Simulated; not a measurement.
NaBr (rock salt), relaxed with PBE (plane waves, PAW): a = 6.0352 Å, b = 6.0352 Å, c = 6.0352 Å, α = 90.00°, β = 90.00°, γ = 90.00°.

- gap (eV) = 4.07
- ΔH_f (eV/atom) = -1.58
- B₀ by P(V) fit (GPa) = 19.4
- K_Hill (GPa) = 19.4
- G_Hill (GPa) = 11.3
- ε∞ = 2.83
- ε0 = 7.24
- highest Γ mode, no LO–TO term (cm⁻¹) = 122
- electron conductivity mass (mₑ) = 0.32
- Θ_D (K) = 209

Q: The same phase is relaxed and computed with r²SCAN in the same code. What are the cell and these values now?

A: a = b = c = 5.9475 Å, α = β = γ = 90.00°.

* **gap (eV)**: 4.98
* **ΔH_f (eV/atom)**: -1.81
* **B₀ by P(V) fit (GPa)**: 22.4
* **K_Hill (GPa)**: 22.4
* **G_Hill (GPa)**: 13.6
* **ε∞**: 2.72
* **ε0**: 6.04
* **highest Γ mode, no LO–TO term (cm⁻¹)**: 139
* **electron conductivity mass (mₑ)**: 0.33
* **Θ_D (K)**: 227

All cells were relaxed under the symmetry of their starts (and spin orders); stability against distortions was not tested throughout. Spin–orbit coupling is left out wherever it is not named.

Potentials: the later of the program's two PAW sets.

The program is a plane-wave DFT code.

Formation energies count from the lowest solids of the elements computed at the same level, not from gases.
